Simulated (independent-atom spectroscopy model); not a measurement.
**X-ray reflectivity of Co / Cr / Cu / SiO₂**

Model calculation of the specular X-ray reflectivity by Parratt recursion with Névot-Croce roughness and Henke factors; no beam divergence or background; θ is the grazing angle of incidence, not 2θ. Photon energy 10000 eV; layers from the top.

```csv
layer,density (g/cm³),thickness (nm),roughness of its top (nm)
Co,8.72,14.3,0.78
Cr,7.09,11.8,0.73
Cu,8.15,24.3,0.98
SiO₂,2.2,substrate,0.44
```

(θ (°), log₁₀ R): (0.070, -0.02), (0.090, -0.02), (0.110, -0.03), (0.130, -0.04), (0.150, -0.04), (0.170, -0.05), (0.190, -0.06), (0.210, -0.07), (0.230, -0.08), (0.250, -0.10), (0.270, -0.12), (0.290, -0.16), (0.310, -0.26), (0.330, -0.39), (0.350, -0.57), (0.370, -0.88), (0.390, -1.19), (0.410, -1.39), (0.430, -1.55), (0.450, -1.46), (0.470, -1.85), (0.490, -1.60), (0.510, -1.70), (0.530, -2.11), (0.550, -1.93), (0.570, -2.22), (0.590, -2.85), (0.610, -2.26), (0.630, -2.49), (0.650, -2.81), (0.670, -2.34), (0.690, -2.54), (0.710, -3.11), (0.730, -2.59), (0.750, -2.64), (0.770, -3.47), (0.790, -3.09), (0.810, -2.97), (0.830, -3.93), (0.850, -3.34)

The reflectivity stays below one half from 0.33° on. Away from its ends the grid shows 8 minima deeper than 0.02 in log₁₀ R, and log₁₀ R is -3.3 at 0.85°. Above the critical angle this step would barely resolve the fastest fringes.
